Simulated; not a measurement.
Crystals of one structure type (zinc blende) and one family of elements, relaxed and computed with plane-wave PAW LDA.

| crystal | V (Å³/atom) | K_Hill (GPa) |
|---|---|---|
| ZnS | 18.58 | 86.5 |
| ZnSe | 21.57 | 71.7 |
| CdS | 23.84 | ? |
| CdSe | 27.10 | 58.0 |

### Question
Fit a straight line to ln K against ln V and predict the withheld value.

### Answer
Least squares on the 3 shown rows: ln K = -1.05 × ln V + (7.517), with a scatter of 1 %. For CdS this gives 65.8. The run itself gave 68.1, somewhat above the line. A line with two parameters through three rows has little scatter by construction, so this miss alone doesn't show that CdS departs from the trend.

All cells were relaxed under the symmetry of their starts (and spin orders); stability against distortions was not tested throughout. Spin–orbit coupling is left out wherever it is not named.

Potentials: the later of the program's two PAW sets.
